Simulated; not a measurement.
Candidates compared on computed values. The current through a thin insulator falls as exp(−2kd), with k the slowest decay constant of states in the gap.

sapphire serves as the reference. The Fermi level is put at mid-gap. Of the planes computed for each crystal, the one with the slowest decay is listed. Wanted: the thickness for 4 decades of attenuation, and how many decades a 2.0 nm film gains over the reference.

Computed with a plane-wave PAW program, with an older set of its potentials. plane, in the cell as filed, gap, decay constant k, slowest state: r²SCAN, complex band structure, on cells taken as filed or relaxed beforehand.

Whether these are the forms stable at ambient conditions was not checked: YVO4 (I4₁/amd, tI24); YPO4 (I4₁/amd, tI24). Run without spin polarisation: YVO4 (I4₁/amd, tI24). Cells under pressure at the level used (negative: too large): HfSiO4 2 GPa, sapphire −7 GPa. Spin–orbit coupling is left out unless named; no shift is given for HfSiO4, YVO4 (I4₁/amd, tI24), YPO4 (I4₁/amd, tI24).

| crystal | plane, in the cell as filed | gap on the mesh (eV) | k at mid-gap (1/Å) | planes computed | slowest state |
|---|---|---|---|---|---|
| HfSiO4 (I4₁/amd) | (111) | 6.08 | 0.452 | 1 | at Γ |
| sapphire (α-Al2O3), reference | (100) | 6.76 | 0.394 | 1 | at Γ |
| YVO4 (I4₁/amd, tI24) | (110) | 3.28 | 0.492 | 2 | at Γ |
| YPO4 (I4₁/amd, tI24) | (100) | 6.60 | 0.445 | 3 | at Γ |

Working rules: decades per nm = 2k × 10 Å/ln 10 = 8.686 k; thickness = 4/(decades per nm); extra decades of a 2.0 nm film = 2.0 × (row − reference).

Task: From the table, find decades per nm, thickness and decades beyond the reference for YPO4 (I4₁/amd, tI24).

Result: 
- decades per nm: 8.686 × 0.445 = 3.865
- thickness: 4/3.865 = 1.03 nm
- decades beyond the reference: 2.0 × (3.865 − 3.422) = 0.9

Task: Rank all rows by decades per nm, highest first.

Result: The same steps for every row:

| crystal | decades per nm | thickness (nm) | decades beyond the reference |
|---|---|---|---|
| HfSiO4 (I4₁/amd) | 3.926 | 1.02 | 1.0 |
| sapphire (α-Al2O3), reference | 3.422 | 1.17 | 0.0 |
| YVO4 (I4₁/amd, tI24) | 4.274 | 0.94 | 1.7 |
| YPO4 (I4₁/amd, tI24) | 3.865 | 1.03 | 0.9 |

In order of decades per nm, highest first: YVO4 (I4₁/amd, tI24) (4.274 ± 0.26) ≈ HfSiO4 (3.926 ± 0.24) ≈ YPO4 (I4₁/amd, tI24) (3.865 ± 0.23), sapphire (3.422 ± 0.21). The ± follows from allowances picked for this note (decay constant k 6 %), carried to first order and added in quadrature; ≈ joins neighbours closer than their two ± added in quadrature. At the edge of that rule, so that a last digit could turn the call: YVO4 (I4₁/amd, tI24) and HfSiO4. 3 of the 3 others clearly beat the reference on this figure.

The gaps are the functional's own, as a rule smaller than measured ones, and k shrinks with them; planes not computed could decay more slowly; interface matching and symmetry filtering by the electrodes are not included. Where several phases of a formula are at hand, those over 0.1 eV/atom above the lowest were not drawn (by r²SCAN where it compared them, else by the largest value; a layered or molecular lowest phase counts only with a dispersion term); other phases could lie lower still. Crystals of Pb, Bi, Tl or Hg, those whose gap spin–orbit coupling moves by over 0.3 eV, and those of Te, I or Sb with no such test at hand were not drawn. The rows are a sample and no shortlist: familiar crystals first, some related and some not, whatever their agreement with measurement; tables with many equal figures were not kept. Limits of the draw: gap over 1 eV, no layered crystals, primitive or conventional cells alone; no unfamiliar magnets, and cubic perovskites only if shown or known to be stable. As a rule kept out of such tables: 4f compounds, open-shell compounds run without a Hubbard term, cells found unstable in the tests at hand, cells close to a higher symmetry, and runs set to a pressure or over 12 % in volume from the crystal's fullest run.
